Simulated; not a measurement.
Geometry optimisation: input, command and trajectory.

```yaml
crystal:
  lattice:
    - [4.4815094155, 0.0, 0.0]
    - [0.8414258833, 4.3842102445, 0.0]
    - [-0.7218418181, 0.9578827714, 3.9806604731]
  atoms:
    - { symbol: Li, position: [0.2898018217, 0.4111689187, 0.497223067] }
    - { symbol: Li, position: [0.4505744369, 0.7257288405, 0.825119765] }
    - { symbol: Li, position: [0.6463003058, 0.474916445, 0.3378863137] }
    - { symbol: Zn, position: [0.220580962, 0.1648842492, 0.0052999008] }
basis:
  ecutwfc: 420
kpoints:
  mp_grid: { grid: [4, 4, 4] }
hamiltonian:
  xc: pbe
scf:
  occupations: { method: gaussian, width: 0.1 }
  lower_state_search: "off"
output:
  forces: true
  stress: true
  eigenvalues: true
relax:
  adjacent_minimum: "off"
  f_tol: 0.04
  max_steps: 70
  cell: { stress_tol: 0.4 }
```

```bash
dft run input.yaml --threads 1 --pin off --max-ram 2560MiB --backend cpu --events-out ev --progress --plain --runs-dir out
```

Computed with DFT PBE, scalar-relativistic, plane waves, PAW.

Of 23 frames 10 are shown, positions in Å and forces in eV/Å; the SCF threshold varies from step to step. Steps run on the plane waves of an earlier cell, with a Pulay correction in the pressure. The basis is chosen afresh for the last frame, the zero of the energies, and at times for earlier ones too; energy and pressure step there, also at an unchanged geometry. Here that happened at step 21 (-2 meV/atom, 0.2 GPa); the frames before carry an error of that size.

```xyz
4
Lattice="4.4815 0.0000 0.0000 0.8414 4.3842 0.0000 -0.7218 0.9579 3.9807" Properties=species:S:1:pos:R:3:forces:R:3 pbc="T T T" step=1 free_energy_over_end_meV_per_atom=708.55 pressure_GPa=4.33
Li    1.2858    2.2789    1.9793   -1.7149   -0.1213   -0.3356
Li    2.0343    3.9721    3.2845    0.2930    0.5664   -0.7400
Li    3.0521    2.4058    1.3450    2.1530   -0.5520    0.1507
Zn    1.1234    0.7280    0.0211   -0.7311    0.1068    0.9248
4
Lattice="4.4074 0.0169 -0.0320 0.8440 4.3691 0.2093 -0.7347 1.1467 4.0459" Properties=species:S:1:pos:R:3:forces:R:3 pbc="T T T" step=3 free_energy_over_end_meV_per_atom=396.67 pressure_GPa=1.55
Li    1.1237    2.4696    2.0389   -0.4580    0.5799   -0.0885
Li    2.1336    4.2969    3.3169    0.3605    0.2843   -0.2926
Li    3.2377    2.1846    1.4863    0.4085   -0.6923    0.0965
Zn    0.8647    0.7485    0.2172   -0.3110   -0.1719    0.2846
4
Lattice="4.5142 0.1239 -0.1398 0.9688 4.3401 0.2684 -0.8248 1.1907 3.9508" Properties=species:S:1:pos:R:3:forces:R:3 pbc="T T T" step=6 free_energy_over_end_meV_per_atom=150.92 pressure_GPa=-0.38
Li    0.9435    2.9111    1.8677   -0.1383    0.3477   -0.1211
Li    2.5291    4.4740    3.2103    0.2254    0.0580    0.1067
Li    3.2915    1.7188    1.5014   -0.1668   -0.4093    0.0767
Zn    0.8390    0.7895    0.2528    0.0800    0.0039   -0.0625
4
Lattice="4.5627 0.4005 -0.2787 1.2485 4.4378 0.2614 -0.8968 1.1735 3.7590" Properties=species:S:1:pos:R:3:forces:R:3 pbc="T T T" step=8 free_energy_over_end_meV_per_atom=85.20 pressure_GPa=-0.18
Li    0.9793    3.1983    1.6352   -0.0151    0.0309   -0.0315
Li    2.8017    4.6217    3.0394   -0.0003   -0.0221    0.0129
Li    3.3139    1.7255    1.4144   -0.0118    0.0096    0.0142
Zn    0.9631    0.9373    0.1882    0.0272   -0.0184    0.0045
4
Lattice="4.5956 0.6861 -0.0871 1.5341 4.5354 0.4822 -0.6710 1.3050 3.6375" Properties=species:S:1:pos:R:3:forces:R:3 pbc="T T T" step=11 free_energy_over_end_meV_per_atom=30.95 pressure_GPa=-0.74
Li    1.0214    3.5152    1.3840   -0.0787    0.0518    0.0559
Li    2.9552    4.5492    3.1516    0.0165    0.0620    0.0487
Li    3.5338    2.1350    1.9796   -0.0170   -0.0579   -0.0086
Zn    1.4840    1.1349    0.2599    0.0789   -0.0560   -0.0960
4
Lattice="4.2572 0.6103 0.0704 1.3964 4.4585 0.6041 -0.4927 1.3872 3.8101" Properties=species:S:1:pos:R:3:forces:R:3 pbc="T T T" step=13 free_energy_over_end_meV_per_atom=9.52 pressure_GPa=0.12
Li    0.9421    3.5076    1.5342   -0.0018    0.0027    0.0005
Li    2.8193    4.5220    3.4688    0.0038   -0.0017    0.0003
Li    3.3110    2.0908    2.2330    0.0016    0.0008    0.0048
Zn    1.4305    1.0924    0.2964   -0.0035   -0.0017   -0.0056
4
Lattice="4.1974 0.6140 0.1776 1.3888 4.3955 0.7459 -0.3871 1.4833 3.9894" Properties=species:S:1:pos:R:3:forces:R:3 pbc="T T T" step=16 free_energy_over_end_meV_per_atom=5.34 pressure_GPa=-0.04
Li    0.9622    3.4988    1.6838    0.0090    0.0141   -0.0030
Li    2.8708    4.5419    3.7698   -0.0090    0.0190    0.0005
Li    3.3251    2.1399    2.4414   -0.0108   -0.0227    0.0039
Zn    1.4110    1.0862    0.3602    0.0108   -0.0105   -0.0014
4
Lattice="4.3490 0.6745 0.1088 1.4764 4.2269 0.8547 -0.4597 1.5447 4.0892" Properties=species:S:1:pos:R:3:forces:R:3 pbc="T T T" step=18 free_energy_over_end_meV_per_atom=3.49 pressure_GPa=0.04
Li    1.0109    3.3981    1.7886   -0.0071    0.0084   -0.0029
Li    2.9498    4.5175    3.8864    0.0043   -0.0136    0.0012
Li    3.4153    2.1805    2.4645    0.0024    0.0023   -0.0001
Zn    1.4716    1.0707    0.3646    0.0004    0.0029    0.0016
4
Lattice="4.3139 0.6575 0.1038 1.4532 4.2786 0.8129 -0.4621 1.5224 4.0563" Properties=species:S:1:pos:R:3:forces:R:3 pbc="T T T" step=21 free_energy_over_end_meV_per_atom=0.31 pressure_GPa=0.21
Li    0.9906    3.4318    1.7484   -0.0008   -0.0025    0.0005
Li    2.9159    4.5218    3.8301   -0.0028   -0.0018   -0.0014
Li    3.3819    2.1634    2.4345    0.0034    0.0055    0.0004
Zn    1.4573    1.0770    0.3540    0.0001   -0.0011    0.0005
4
Lattice="4.3281 0.6769 0.1153 1.4748 4.2973 0.8375 -0.4500 1.5429 4.0691" Properties=species:S:1:pos:R:3:forces:R:3 pbc="T T T" step=23 free_energy_over_end_meV_per_atom=0.00 pressure_GPa=0.05
Li    1.0067    3.4516    1.7715    0.0054   -0.0026   -0.0033
Li    2.9492    4.5598    3.8609   -0.0034    0.0022    0.0038
Li    3.4041    2.1931    2.4559    0.0013    0.0043   -0.0013
Zn    1.4671    1.0880    0.3623   -0.0033   -0.0039    0.0008
```

The start is a random arrangement. At the end the space group is Fmmm (tolerance 0.05 Å).

It took 110 s on 1 thread of Intel(R) Xeon(R) Platinum 8259CL CPU @ 2.50GHz (Skylake/Cascade Lake) (shared host), peak memory 0.45 GiB.

The k mesh is coarse.